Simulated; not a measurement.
Zn2SeS:
```
CELL_PARAMETERS angstrom
      1.91992     1.10847     6.27798
     -1.91992     1.10847     6.27798
      0.00000    -2.21693     6.27798
ATOMIC_POSITIONS crystal
  Zn 0.00391 0.00391 0.00391
  Zn 0.49626 0.49626 0.49626
  Se 0.62432 0.62432 0.62432
  S  0.12549 0.12549 0.12549
```

x, y and z are the axes in which the lattice vectors are written.

Give the high-frequency dielectric tensor and the Born effective charge tensors of the independent atoms from DFPT, plane-wave PAW LDA.


ε∞:
```
6.84  0.00  0.00
0.00  6.84  0.00
0.00  0.00  6.81
```
Z* of atom 1 (Zn), rows: field, columns: displacement, in e:
```
1.92  0.00  0.00
0.00  1.92  0.00
0.00  0.00  1.86
```
Z* of atom 2 (Zn), rows: field, columns: displacement, in e:
```
1.96  0.00  0.00
0.00  1.96  0.00
0.00  0.00  2.03
```
Z* of atom 3 (Se), rows: field, columns: displacement, in e:
```
-1.84   0.00   0.00
 0.00  -1.84   0.00
 0.00   0.00  -1.83
```
Z* of atom 4 (S), rows: field, columns: displacement, in e:
```
-2.04   0.00   0.00
 0.00  -2.04   0.00
 0.00   0.00  -2.06
```


Space group R3m. The workflow started from a Materials Project entry (that database holds measured and hypothetical structures alike); the Crystallography Open Database copy checked does not list it. Its standing as an ambient phase is unchecked. The cell was relaxed with LDA under the symmetry of its start; of distortions, only those at the zone centre were tested. Scalar-relativistic: spin–orbit coupling is off unless named, which matters more the heavier the elements.

Potentials: the later of the program's two PAW sets.
